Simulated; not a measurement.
# An added F started as a split pair with a F atom in rocksalt LiF, 65 atoms, charge 0

Computed with DFT, PBEsol, PAW, plane waves.

Command:

```sh
dft run in.yaml --threads 8 --pin off --max-ram 15200MiB --runs-dir r --events-out ev --progress --plain
```

The input less its lattice and atoms (starting moments on atoms near the defect: 1 μB in all):

```yaml
crystal:
  symmetry: { detect: false }
kpoints:
  mp_grid: { grid: [1, 1, 1], shift: [0.25, 0.25, 0.25] }
hamiltonian:
  xc: pbesol
magnetization:
  spin_polarized: true
scf:
  occupations: { method: fermi_dirac, width: 0.01 }
relax:
  f_tol: 0.03
  max_steps: 80
  escape_saddle: false
  adjacent_minimum: "off"
output:
  forces: true
  eigenvalues: true
  populations: true
```

Start:

```
F Li
1.0
     8.01519    0.00000    0.00000
     0.00000    8.01519    0.00000
     0.00000    0.00000    8.01519
F Li
33 32
Cartesian
  2.0316 8.0151 0.0070
  2.0132 0.0206 4.0201
  2.0076 4.0274 7.9990
  1.5026 3.5816 4.0238
  6.0131 0.0099 0.0442
  5.9882 0.0053 4.0047
  6.0087 3.9975 0.0437
  6.0204 3.9889 4.0065
  0.0073 1.9976 0.0327
  0.0239 2.0178 4.0304
  8.0010 5.9859 8.0100
  8.0088 6.0117 4.0184
  4.0003 2.0272 0.0078
  4.0371 2.0072 4.0045
  3.9776 6.0195 8.0056
  3.9830 6.0225 4.0035
  7.9934 7.9919 1.9900
  8.0138 0.0155 6.0190
  7.9817 4.0196 1.9976
  0.0117 4.0144 6.0033
  3.9632 8.0002 2.0413
  3.9990 7.9911 6.0040
  4.0184 4.0416 2.0143
  4.0510 4.0403 6.0230
  2.0279 2.0034 1.9986
  2.0213 2.0299 5.9920
  2.0081 5.9992 2.0054
  1.9799 6.0007 6.0175
  6.0351 1.9830 1.9754
  5.9871 2.0004 6.0246
  5.9916 5.9961 2.0112
  5.9975 6.0024 5.9934
  2.4900 4.4637 4.0139
  0.0435 0.0117 0.0247
  7.9679 0.0034 4.0202
  0.0258 3.9931 8.0009
  8.0028 3.9958 3.9966
  3.9982 0.0146 0.0282
  4.0161 0.0282 4.0024
  4.0020 4.0110 8.0149
  4.0218 4.0500 3.9969
  1.9790 2.0162 0.0168
  2.0034 1.9788 3.9881
  2.0172 6.0167 0.0076
  1.9946 6.0077 4.0150
  5.9960 1.9974 7.9921
  6.0070 1.9739 4.0183
  6.0212 6.0344 7.9911
  6.0268 5.9986 4.0233
  2.0006 8.0151 2.0146
  1.9759 0.0065 6.0003
  1.9967 3.9617 1.9620
  1.9890 4.0337 6.0360
  6.0153 0.0052 2.0377
  6.0203 7.9976 5.9955
  5.9846 4.0372 2.0245
  6.0115 3.9910 6.0072
  8.0030 1.9871 2.0161
  8.0000 2.0202 6.0226
  0.0048 6.0275 2.0203
  8.0047 6.0273 6.0239
  3.9912 2.0092 1.9811
  3.9838 1.9955 6.0074
  3.9989 6.0250 2.0152
  4.0259 6.0279 6.0043
```

Steps:

| step | energy less the first (eV) | largest force component (eV/Å) |
| --- | --- | --- |
| start | 0.000 | 16.865 |
| 1 | -4.271 | 2.624 |
| 2 | -5.111 | 0.433 |
| 3 | -5.251 | 0.241 |
| 4 | -5.265 | 0.411 |
| 5 | -5.314 | 0.262 |
| 6 | -5.329 | 0.015 |
| 7 | -5.329 | 0.014 |

A structure on the way, about -5.27 eV from the start:

```xyz
65
Lattice="8.0152 0.0000 0.0000 0.0000 8.0152 0.0000 0.0000 0.0000 8.0152" Properties=species:S:1:pos:R:3 pbc="T T T"
F     2.0010    0.0023    0.0029
F     2.0006    0.0033    4.0107
F     2.0011    4.0103    0.0006
F     1.3635    3.3764    3.7172
F     6.0083    0.0024    0.0031
F     6.0080    0.0020    4.0101
F     6.0084    4.0101    0.0031
F     6.0083    4.0092    4.0101
F     8.0109    2.0052    7.9995
F     7.8522    1.8419    4.0211
F     8.0010    6.0252    0.0028
F     8.0013    6.0268    4.0112
F     4.0156    1.9945    0.0031
F     4.0157    1.9934    4.0105
F     4.0059    6.0149    0.0221
F     4.1629    6.1766    4.0011
F     8.0082    7.9995    1.9936
F     8.0072    0.0016    6.0258
F     7.9226    4.0382    1.9085
F     8.0116    4.0252    6.0058
F     4.0093    0.0028    1.9966
F     4.0088    0.0202    6.0276
F     4.0042    3.9947    2.0143
F     4.0944    3.9819    6.1113
F     2.0287    1.9166    1.9099
F     2.0153    2.0067    6.0049
F     1.9856    6.0131    2.0152
F     1.9735    6.1034    6.1100
F     5.9904    2.0021    1.9936
F     6.0074    2.0012    6.0253
F     6.0087    6.0186    1.9969
F     6.0257    6.0178    6.0268
F     2.6383    4.6420    4.3014
Li    8.0120    0.0116    0.0041
Li    7.9483    7.9954    4.0077
Li    7.9878    4.0031    8.0113
Li    7.8077    4.1234    4.0707
Li    4.0039    8.0084    0.0014
Li    4.0691    0.0240    4.0121
Li    4.0283    4.0176    0.0124
Li    4.2094    3.8976    3.9576
Li    1.9940    1.9823    8.0113
Li    2.1027    1.8026    4.0679
Li    2.0075    6.0381    0.0112
Li    1.9007    6.2179    3.9588
Li    6.0178    2.0071    0.0054
Li    5.9894    1.9440    4.0081
Li    5.9979    6.0128    0.0021
Li    6.0257    6.0795    4.0126
Li    1.9954    0.0005    1.9590
Li    2.0050    0.0048    6.0620
Li    1.9952    4.0055    1.9484
Li    2.0100    4.0180    6.0792
Li    6.0110    0.0055    1.9698
Li    6.0057    0.0008    6.0521
Li    6.0074    4.0050    1.9600
Li    6.0105    4.0152    6.0625
Li    0.0094    2.0182    2.0326
Li    7.9960    1.9909    5.9838
Li    7.9826    6.0054    1.9559
Li    0.0049    6.0449    6.0657
Li    3.9952    1.9756    1.9559
Li    4.0349    2.0139    6.0662
Li    4.0210    6.0297    2.0393
Li    3.9943    6.0034    5.9879
```

End:

```
F Li
1.0
     8.01519    0.00000    0.00000
     0.00000    8.01519    0.00000
     0.00000    0.00000    8.01519
F Li
33 32
Direct
  0.24964 0.00032 0.00042
  0.24964 0.00031 0.50043
  0.24962 0.50031 0.00043
  0.18349 0.43452 0.43594
  0.74963 0.00032 0.00044
  0.74963 0.00033 0.50042
  0.74964 0.50031 0.00043
  0.74964 0.50030 0.50040
  0.99852 0.24917 0.99726
  0.98373 0.23432 0.50204
  0.99891 0.75099 0.00041
  0.00137 0.74858 0.50045
  0.50029 0.24963 0.00044
  0.49787 0.25208 0.50040
  0.50072 0.75145 0.00359
  0.51553 0.76631 0.49877
  0.99859 0.99704 0.24931
  0.99904 0.00036 0.75100
  0.98417 0.50194 0.23465
  0.00135 0.50038 0.74882
  0.50013 0.00030 0.24979
  0.50064 0.00359 0.75146
  0.49785 0.50026 0.25198
  0.51510 0.49871 0.76619
  0.25125 0.23494 0.23474
  0.24966 0.25209 0.74881
  0.24961 0.74853 0.25200
  0.24797 0.76571 0.76610
  0.74636 0.24927 0.24933
  0.74965 0.24975 0.75097
  0.74963 0.75085 0.24984
  0.75294 0.75133 0.75143
  0.31585 0.56617 0.56501
  0.99843 0.00024 0.00033
  0.99400 0.99825 0.49973
  0.99427 0.49962 0.99828
  0.97933 0.50357 0.50391
  0.50080 0.00039 0.00046
  0.50523 0.00239 0.50106
  0.50497 0.50100 0.00255
  0.51992 0.49712 0.49686
  0.24892 0.24497 0.99830
  0.25273 0.23020 0.50370
  0.25031 0.75566 0.00253
  0.24651 0.77041 0.49708
  0.74955 0.24912 0.00031
  0.74764 0.24465 0.49973
  0.74967 0.75151 0.00048
  0.75161 0.75599 0.50107
  0.24881 0.99851 0.24479
  0.25043 0.00214 0.75604
  0.25206 0.50270 0.23083
  0.24710 0.49788 0.77003
  0.74958 0.00026 0.24918
  0.74964 0.00036 0.75167
  0.74785 0.49952 0.24471
  0.75143 0.50110 0.75611
  0.99958 0.25027 0.25028
  0.99641 0.24705 0.74775
  0.99653 0.74764 0.24709
  0.00226 0.75350 0.75374
  0.49701 0.24716 0.24710
  0.50276 0.25303 0.75373
  0.50288 0.75360 0.25307
  0.49970 0.75033 0.75055
```

Self-consistency was reached.

Time: 28 s of wall time on 8 threads of an EPYC 9R45 processor, on a host shared with other runs; peak host memory 1.6 GiB.

(1) How much energy did the relaxation gain, and which atom moved most?

The moment started at 1 μB and ended at 1.0 μB; no other spin state is shown. The one k point has no symmetry partners, which can distort the end along one axis.

Answers

(1) 5.33 eV in 7 steps, from a start with small random displacements (neighbours that lie too close to an added atom are first pushed off); atom 4 (F) moved 0.54 Å, the median atom 0.05 Å (drift of the whole cell removed).
